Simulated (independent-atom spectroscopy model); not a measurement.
## Electron backscattering and penetration of PrH₃C₃O₆

Material: PrH₃C₃O₆, density 3.44 g/cm³ (from a cell in the Crystallography Open Database). Monte Carlo simulation with 6000 electron tracks, free-atom Dirac elastic cross sections and the Joy-Luo stopping power; no straggling, secondaries or channelling.

Beam tilt 0° from the normal.

| beam (keV) | backscatter coefficient | mean exit energy / beam energy | depth holding 99 % of tracks (nm) | median deposition depth (nm) | radius holding 90 % of exits (nm) |
| --- | --- | --- | --- | --- | --- |
| 3 | 0.24 | 0.67 | 120 | 41 | 60 |
| 15 | 0.26 | 0.68 | 1600 | 520 | 870 |
| 20 | 0.27 | 0.68 | 2600 | 850 | 1500 |

Run: 1.1 s of CPU time on 1 thread of Intel(R) Xeon(R) Processor @ 2.60GHz (shared host), peak memory 0.87 GiB.
